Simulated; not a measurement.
Input and command of a calculation (plane waves; scalar-relativistic PAW potentials unless the input names others):

```yaml
crystal:
  lattice:
    - [0.0, 3.3920854814, 3.3920854814]
    - [3.3920854814, 0.0, 3.3920854814]
    - [3.3920854814, 3.3920854814, 0.0]
  atoms:
    - { symbol: Mg, position: [0.0, 0.0, 0.0] }
    - { symbol: Cd, position: [0.25, 0.25, 0.25] }
    - { symbol: Cd, position: [0.75, 0.75, 0.75] }
basis:
  ecutwfc: 420
kpoints:
  mp_grid: { grid: [1, 1, 1] }
hamiltonian:
  xc: pbe
scf:
  occupations: { method: gaussian, width: 0.1 }
  max_iter: 60
output:
  forces: true
  eigenvalues: true
  stress: true
```

```bash
dft run input.yaml --threads 1 --pin off --max-ram 2560MiB --backend cpu --events-out ev --progress --plain --runs-dir out
```

Abridged log:
```
Pseudopotentials: kind: paw
Pseudopotential: Mg, paw, valence charge 10, recommended cutoff 420 eV (normal)
Pseudopotential: Cd, paw, valence charge 20, recommended cutoff 420 eV (normal)
Functional definition: PBE
Crystal: 3 atoms, lattice volume = 78.060 Å³
Basis set: ecut = 420 eV, 1471 PW (Γ), exchange–correlation on 72×72×72 points (8 copies of the dense FFT grid, shifted against one another)
Bands: 30, of which v1, the nominal top of the filled ones, is band 25 counted from 1 (24 counted from 0)
Symmetry: 48 space group operations
Space group: Fm-3m (ITA 225), of the structure as read, at distance tolerance 4.3e-5 Å
k-points: 1
Initial density: superposition of atomic densities (neutral atoms: chi_scale 0, normalization atom), corrected by the library's trained network
Initial wavefunctions: pseudopotential atomic-orbital guess
Functional: x = pbe(κ = 0.804, μ = 0.21951497), c = pbe(β = 0.06672455)
SCF iter   1: F=—  HF=-18420.978141 eV  |F-HF|=—  |Δ(HF+E_count)|=         —  Δρ=2.23e-2  dr2=5.16e-1  ethr=1.77e-3  ⟨swp⟩=5.0  Hψ=104  notcnv=0
SCF iter   2: F=—  HF=-18420.654763 eV  |F-HF|=—  |Δ(HF+E_count)|=   3.23e-1  Δρ=2.16e-2  dr2=3.61e-1  ethr=1.03e-3  ⟨swp⟩=2.0  Hψ=59  notcnv=0
SCF iter   3: F=—  HF=-18420.814541 eV  |F-HF|=—  |Δ(HF+E_count)|=   1.60e-1  Δρ=1.89e-2  dr2=2.55e-1  ethr=7.22e-4  ⟨swp⟩=2.0  Hψ=48  notcnv=0
SCF iter   4: F=—  HF=-18420.857901 eV  |F-HF|=—  |Δ(HF+E_count)|=   4.34e-2  Δρ=1.48e-2  dr2=1.77e-1  ethr=5.10e-4  ⟨swp⟩=2.0  Hψ=48  notcnv=0
SCF iter   5: F=—  HF=-18420.971772 eV  |F-HF|=—  |Δ(HF+E_count)|=   1.14e-1  Δρ=8.23e-3  dr2=5.70e-2  ethr=3.54e-4  ⟨swp⟩=2.0  Hψ=48  notcnv=0
SCF iter   6: F=—  HF=-18420.969948 eV  |F-HF|=—  |Δ(HF+E_count)|=   1.82e-3  Δρ=4.73e-3  dr2=1.98e-2  ethr=1.14e-4  ⟨swp⟩=2.0  Hψ=51  notcnv=0
SCF iter   7: F=—  HF=-18420.985337 eV  |F-HF|=—  |Δ(HF+E_count)|=   1.54e-2  Δρ=3.37e-3  dr2=5.97e-3  ethr=3.96e-5  ⟨swp⟩=2.0  Hψ=38  notcnv=0
SCF iter   8: F=—  HF=-18420.993417 eV  |F-HF|=—  |Δ(HF+E_count)|=   8.08e-3  Δρ=2.14e-3  dr2=1.42e-3  ethr=1.19e-5  ⟨swp⟩=2.0  Hψ=38  notcnv=0
SCF iter   9: F=—  HF=-18420.996972 eV  |F-HF|=—  |Δ(HF+E_count)|=   3.55e-3  Δρ=9.83e-4  dr2=1.97e-4  ethr=2.85e-6  ⟨swp⟩=2.0  Hψ=44  notcnv=0
SCF iter  10: F=—  HF=-18420.997987 eV  |F-HF|=—  |Δ(HF+E_count)|=   1.02e-3  Δρ=3.38e-4  dr2=2.09e-5  ethr=3.93e-7  ⟨swp⟩=2.0  Hψ=44  notcnv=0
SCF iter  11: F=—  HF=-18420.998356 eV  |F-HF|=—  |Δ(HF+E_count)|=   3.69e-4  Δρ=1.09e-4  dr2=3.02e-6  ethr=4.17e-8  ⟨swp⟩=2.0  Hψ=44  notcnv=0
SCF iter  12: F=—  HF=-18420.998379 eV  |F-HF|=—  |Δ(HF+E_count)|=   2.24e-5  Δρ=6.14e-5  dr2=1.03e-6  ethr=6.05e-9  ⟨swp⟩=2.0  Hψ=44  notcnv=0
SCF iter  13: F=—  HF=-18420.998381 eV  |F-HF|=—  |Δ(HF+E_count)|=   2.25e-6  Δρ=3.81e-5  dr2=4.54e-7  ethr=2.05e-9  ⟨swp⟩=2.0  Hψ=53  notcnv=0
SCF iter  14: F=-18420.998383 eV  HF=-18420.998382 eV  |F-HF|=2.63e-7  |Δ(HF+E_count)|=   1.37e-6  Δρ=1.43e-5  dr2=5.59e-8  ethr=2.00e-10  ⟨swp⟩=2.0  Hψ=101  notcnv=0
SCF 1 converged in 14 iterations: F = -18420.998383 eV  dr2 = 5.59e-8
SCF converged after 14 iterations
Free energy (F): -18420.998383 eV
Harris-Foulkes:  -18420.998382 eV  (|F-HF|=2.63e-7)
Internal energy: -18420.844120 eV  (E = F + TS)
E sigma→0 (E₀):  -18420.921251 eV
Entropy (-TS):   -0.154262 eV (-51.421 meV/atom)
Fermi energy:    11.175981 eV
--- Forces (eV/Å), atoms counted from 1 ---
  atom   1  Mg     0.00000000     0.00000000     0.00000000
  atom   2  Cd     0.00000000     0.00000000     0.00000000
  atom   3  Cd     0.00000000     0.00000000     0.00000000
--- Stress (GPa, compression-positive) ---
        4.747382       0.000000       0.000000
        0.000000       4.747382       0.000000
        0.000000       0.000000       4.747382
  P = ⅓ Tr σ = 4.7474 GPa (47.474 kbar)
```

Question: What should be changed?

Answer: The fault is one k-point for a small cell (kpoints.mp_grid.grid: [12, 12, 12] → [1, 1, 1], the first being the value of the sound run). Setting it back cures it. The run converged all the same, with an energy at zero smearing 3.8 eV/atom above the reference's, pressure 4.75 GPa, largest force 0.000 eV/Å, no gap on the mesh, so convergence alone doesn't show that an input is right. A reference run on usual settings, whose relaxation ended at this geometry, converged, and the end of its own relaxation has pressure 0.00 GPa, largest force 0.000 eV/Å, no gap on the mesh.

It took 0.91 s on 1 thread of Intel(R) Xeon(R) Platinum 8488C (Sapphire Rapids), on a shared host, peak memory 0.32 GiB.